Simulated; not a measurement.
Input:

Input:
```yaml
crystal:
  lattice:
    - [0.0, 3.2064408678, 3.2064408678]
    - [3.2064408678, 0.0, 3.2064408678]
    - [3.2064408678, 3.2064408678, 0.0]
  atoms:
    - { symbol: Sn, position: [0.0, 0.0, 0.0] }
    - { symbol: Te, position: [0.5, 0.5, 0.5] }
kpoints:
  mp_grid: { grid: [11, 11, 11] }
basis: { xc_grid: 2 }
hamiltonian:
  xc: pbe
  pseudopotentials: { paw: { folder: ./paw }, kind: paw }
scf:
  occupations: { method: gaussian, width: 0.05 }
relax:
  f_tol: 0.01
  max_steps: 60
  cell: { stress_tol: 0.008 }
output: { eigenvalues: true }
```

Output (shortened):

```
Pseudopotential: Sn, paw, valence charge 14
Pseudopotential: Te, paw, valence charge 16
Functional definition: PBE
Crystal: 2 atoms, lattice volume = 65.933 Å³
Basis set: ecut = 420 eV, 1243 PW (Γ), exchange–correlation on 64×64×64 points (8 copies of the dense FFT grid, shifted against one another)
Bands: 19, of which v1, the nominal top of the filled ones, is band 15 counted from 1 (14 counted from 0)
Symmetry: 48 space group operations
Space group: Fm-3m (ITA 225), of the structure as read, at distance tolerance 4.0e-5 Å
k-points: 56 of 1331
SCF iter   1: F=—  HF=-13004.920557 eV  |F-HF|=—  |Δ(HF+E_count)|=         —  Δρ=1.14e-2  dr2=1.05e-1  ethr=3.10e-3  ⟨swp⟩=7.1  Hψ=6000  notcnv=0
preconditioner: auto → none
SCF iter   2: F=—  HF=-13004.919108 eV  |F-HF|=—  |Δ(HF+E_count)|=   1.45e-3  Δρ=5.90e-3  dr2=2.86e-2  ethr=3.49e-4  ⟨swp⟩=2.0  Hψ=1738  notcnv=0
SCF iter   3: F=—  HF=-13004.920495 eV  |F-HF|=—  |Δ(HF+E_count)|=   1.39e-3  Δρ=6.08e-4  dr2=1.75e-4  ethr=9.53e-5  ⟨swp⟩=2.0  Hψ=1532  notcnv=0
SCF iter   4: F=—  HF=-13004.920433 eV  |F-HF|=—  |Δ(HF+E_count)|=   6.17e-5  Δρ=1.52e-4  dr2=4.41e-6  ethr=5.84e-7  ⟨swp⟩=3.2  Hψ=2186  notcnv=0
SCF iter   5: F=—  HF=-13004.920449 eV  |F-HF|=—  |Δ(HF+E_count)|=   1.62e-5  Δρ=2.39e-5  dr2=1.36e-7  ethr=1.47e-8  ⟨swp⟩=3.0  Hψ=1894  notcnv=0
SCF iter   6: F=-13004.920450 eV  HF=-13004.920450 eV  |F-HF|=3.14e-8  |Δ(HF+E_count)|=   6.56e-7  Δρ=6.33e-6  dr2=2.46e-8  ethr=3.33e-10  ⟨swp⟩=7.1  Hψ=5615  notcnv=0
SCF 1 converged in 6 iterations: F = -13004.920450 eV  dr2 = 2.46e-8
relax step   1: F+E_penalty+E_count = -13004.92044984 eV  Δ(F+E_penalty+E_count) = +0.000e0 eV  max|allowed force component| = 0.0 eV/Å  Δτ_max = 0.0000 Å  P = -0.063 GPa  Ω = 65.933 Å³  (6 SCF iters, dr2 threshold 1.00e-7 eV, accepted)
Crystal: 2 atoms, lattice volume = 65.809 Å³
iter 1 solved again at ethr=2.08e-8 eV; its pass at ethr=3.10e-3 eV (dr2=6.25e-6 eV) is discarded
SCF iter   1: F=—  HF=-13004.920481 eV  |F-HF|=—  |Δ(HF+E_count)|=         —  Δρ=4.79e-5  dr2=3.52e-6  ethr=2.08e-8  ⟨swp⟩=3.0  Hψ=7105  notcnv=0
preconditioner: auto → none
SCF iter   2: F=—  HF=-13004.920481 eV  |F-HF|=—  |Δ(HF+E_count)|=   1.79e-7  Δρ=1.87e-5  dr2=4.34e-7  ethr=1.17e-8  ⟨swp⟩=2.0  Hψ=1319  notcnv=0
SCF iter   3: F=—  HF=-13004.920481 eV  |F-HF|=—  |Δ(HF+E_count)|=   5.25e-8  Δρ=8.66e-6  dr2=6.77e-8  ethr=1.45e-9  ⟨swp⟩=2.3  Hψ=1569  notcnv=0
SCF iter   4: F=-13004.920481 eV  HF=-13004.920481 eV  |F-HF|=1.42e-9  |Δ(HF+E_count)|=   2.34e-8  Δρ=2.28e-6  dr2=4.76e-9  ethr=3.33e-11  ⟨swp⟩=4.5  Hψ=4727  notcnv=0
SCF 2 converged in 4 iterations: F = -13004.920481 eV  dr2 = 4.76e-9
relax step   2: F+E_penalty+E_count = -13004.92048110 eV  Δ(F+E_penalty+E_count) = -3.125e-5 eV  max|allowed force component| = 0.0 eV/Å  Δτ_max = 0.0000 Å  P = +0.012 GPa  Ω = 65.809 Å³  energy of the carried Pulay correction = +1.161e-5 eV  (4 SCF iters, …
Crystal: 2 atoms, lattice volume = 65.829 Å³
iter 1 solved again at ethr=4.11e-10 eV; its pass at ethr=3.10e-3 eV (dr2=1.23e-7 eV) is discarded
SCF iter   1: F=—  HF=-13004.920479 eV  |F-HF|=—  |Δ(HF+E_count)|=         —  Δρ=6.94e-6  dr2=8.25e-8  ethr=4.11e-10  ⟨swp⟩=3.0  Hψ=7131  notcnv=0
preconditioner: auto → none
SCF iter   2: F=—  HF=-13004.920480 eV  |F-HF|=—  |Δ(HF+E_count)|=   9.40e-7  Δρ=2.50e-6  dr2=8.60e-9  ethr=2.75e-10  ⟨swp⟩=2.0  Hψ=1325  notcnv=0
SCF iter   3: F=—  HF=-13004.920480 eV  |F-HF|=—  |Δ(HF+E_count)|=   2.61e-9  Δρ=9.38e-7  dr2=7.05e-10  ethr=2.87e-11  ⟨swp⟩=2.2  Hψ=1530  notcnv=0
SCF iter   4: F=-13004.920480 eV  HF=-13004.920480 eV  |F-HF|=3.64e-12  |Δ(HF+E_count)|=  1.09e-11  Δρ=1.21e-7  dr2=9.95e-12  ethr=1.29e-12  ⟨swp⟩=4.7  Hψ=3964  notcnv=0
SCF 3 converged in 4 iterations: F = -13004.920480 eV  dr2 = 9.95e-12
relax step   3: F+E_penalty+E_count = -13004.92047997 eV  Δ(F+E_penalty+E_count) = +1.126e-6 eV  max|allowed force component| = 0.0 eV/Å  Δτ_max = 0.0000 Å  P =  0.000 GPa  Ω = 65.829 Å³  energy of the carried Pulay correction = +9.697e-6 eV  (4 SCF iters, …
Crystal: 2 atoms, lattice volume = 65.829 Å³
iter 1 solved again at ethr=1.79e-7 eV; its pass at ethr=3.10e-3 eV (dr2=5.38e-5 eV) is discarded
SCF iter   1: F=—  HF=-13004.920474 eV  |F-HF|=—  |Δ(HF+E_count)|=         —  Δρ=7.70e-7  dr2=1.81e-10  ethr=1.79e-7  ⟨swp⟩=3.2  Hψ=9072  notcnv=0
preconditioner: auto → none
SCF iter   2: F=—  HF=-13004.920473 eV  |F-HF|=—  |Δ(HF+E_count)|=   1.90e-6  Δρ=7.94e-7  dr2=1.94e-10  ethr=6.03e-13 (applied; sched 1.00e-12)  ⟨swp⟩=4.1  Hψ=3312  notcnv=0
SCF iter   3: F=—  HF=-13004.920473 eV  |F-HF|=—  |Δ(HF+E_count)|=  9.28e-11  Δρ=5.28e-7  dr2=6.90e-11  ethr=6.48e-13 (applied; sched 1.00e-12)  ⟨swp⟩=2.1  Hψ=1901  notcnv=0
SCF iter   4: F=—  HF=-13004.920473 eV  |F-HF|=—  |Δ(HF+E_count)|=  3.46e-11  Δρ=1.38e-7  dr2=8.87e-12  ethr=2.30e-13 (applied; sched 1.00e-12)  ⟨swp⟩=2.0  Hψ=1932  notcnv=0
SCF iter   5: F=—  HF=-13004.920473 eV  |F-HF|=—  |Δ(HF+E_count)|=    0.00e0  Δρ=3.96e-8  dr2=1.28e-12  ethr=2.96e-14 (applied; sched 1.00e-12)  ⟨swp⟩=2.0  Hψ=1977  notcnv=0
SCF iter   6: F=-13004.920473 eV  HF=-13004.920473 eV  |F-HF|=3.64e-12  |Δ(HF+E_count)|=  3.64e-12  Δρ=2.39e-8  dr2=2.08e-13  ethr=1.00e-12  ⟨swp⟩=5.5  Hψ=4199  notcnv=0
SCF 4 converged in 6 iterations: F = -13004.920473 eV  dr2 = 2.08e-13
relax step   4: F+E_penalty+E_count = -13004.92047254 eV  Δ(F+E_penalty+E_count) = +7.427e-6 eV  max|allowed force component| = 0.0 eV/Å  Δτ_max = 0.0000 Å  P =  0.000 GPa  Ω = 65.829 Å³  stress off target by 1.78e-5 GPa  SCF on the basis re-selected at this …
basis re-selected at this cell: Δ(F+E_penalty+E_count) = +7.427e-6 eV, ΔP = +0.000 GPa vs the last step
the relaxation is at rest under the 48 symmetry operations that the run kept from its start: a minimum is not shown …
SCF converged after 6 iterations
Stability not checked: this state was not tested for a lower state beside it, because too few of the mixer's solves of this state at the end of the SCF gave a …
Free energy (F): -13004.920473 eV
Harris-Foulkes:  -13004.920473 eV  (|F-HF|=3.64e-12)
Internal energy: -13004.920473 eV  (E = F + TS)
E sigma→0 (E₀):  -13004.920473 eV
Fermi energy:    8.980214 eV
--- Per-component energies (eV) ---
  E_band       = -372.202898
  E_kinetic    = 337.346434
  E_local      = -2758.075174  (includes V_loc(G=0)·N_el)
  E_nonlocal   = 211.038576
  E_hartree    = 1368.218057
  E_xc         = -247.584698
  E_vxc        = -180.976917  (∫ρ·V_xc dr)
  E_paw        = -9039.591823  (= ΣΔE_a)
  E_vpaw       = -717.972339  (= ΣTr[D̂ρ^β])
  E_aug_tail   = 0.000388  (compensation charges beyond the density's cutoff)
  E_ewald      = -2876.272232
  E_smearing   =  0.000000  (= −TS)
  E_closure    = 0.000000  (closes the sum)
  Σ components = -13004.920473   (vs F -13004.920473, Δ=0.00e0)
  [band-id]    e_kinetic+e_local+e_nonlocal+2·e_hartree+e_vxc+e_vpaw+e_augmentation_tail = -372.202918   (vs E_band -372.202898, Δ=-1.94e-5)
--- Forces (eV/Å), atoms counted from 1 ---
  atom   1  Sn     0.00000000     0.00000000     0.00000000
  atom   2  Te     0.00000000     0.00000000     0.00000000
  max |Σ_I F_I| component: 0.0 eV/Å
--- Stress (GPa, compression-positive) ---
       -0.000018       0.000000       0.000000
        0.000000      -0.000018       0.000000
        0.000000       0.000000      -0.000018
  P = ⅓ Tr σ =  0.0000 GPa ( 0.000 kbar)
--- Band table (eV; the first three rows and the last of 56) ---
  k-point 0: bands = ["-27.9732", "-27.9732", "-27.9703", "-27.9703", "-27.9703", "-12.9400", "-12.9400", "-12.9381", "-12.9381", "-12.9381", "-3.4900", "4.0750", "6.9417", "6.9417", "6.9417", "12.1916", "12.1916", "12.1916", "13.8119"]
  k-point 1: bands = ["-27.9732", "-27.9732", "-27.9703", "-27.9703", "-27.9703", "-12.9403", "-12.9403", "-12.9380", "-12.9377", "-12.9377", "-3.4254", "3.7414", "6.9535", "6.9535", "7.1756", "11.8272", "11.8272", "11.8334", "13.7543"]
  k-point 2: bands = ["-27.9732", "-27.9732", "-27.9703", "-27.9702", "-27.9702", "-12.9413", "-12.9413", "-12.9377", "-12.9366", "-12.9366", "-3.2379", "2.9966", "6.9934", "6.9934", "7.6324", "11.0952", "11.0952", "11.1065", "13.8349"]
  k-point 55: bands = ["-27.9734", "-27.9729", "-27.9701", "-27.9699", "-27.9694", "-12.9493", "-12.9404", "-12.9361", "-12.9346", "-12.9298", "-2.0150", "1.6962", "4.3470", "4.7074", "7.9764", "9.9296", "13.2432", "13.7661", "14.4152"]
--- Relaxed structure (3 steps of the walk, 3 accepted, 1 SCFs on fresh bases) ---
  F+E_penalty+E_count = -13004.92047254 eV   max|allowed force component| = 0.0 eV/Å   (the final SCF, on the basis selected at the relaxed cell)
  cell:  # Å, volume = 65.8293 Å³
    - [0.0, 3.204766822182632, 3.204766822182632]
    - [3.204766822182632, 0.0, 3.204766822182632]
    - [3.204766822182632, 3.204766822182632, 0.0]
  atoms:
    - { symbol: Sn, position: [0.0, 0.0, 0.0] }
    - { symbol: Te, position: [0.49999999999999994, 0.49999999999999994, 0.49999999999999994] }
```

Cost: about 16 core-seconds (a rough figure) on shared cores.

The PBE relaxation kept the symmetry of its start. Spin–orbit coupling is left out wherever it is not named.

Potentials: the earlier of the program's two PAW sets.

The program is a plane-wave DFT code.
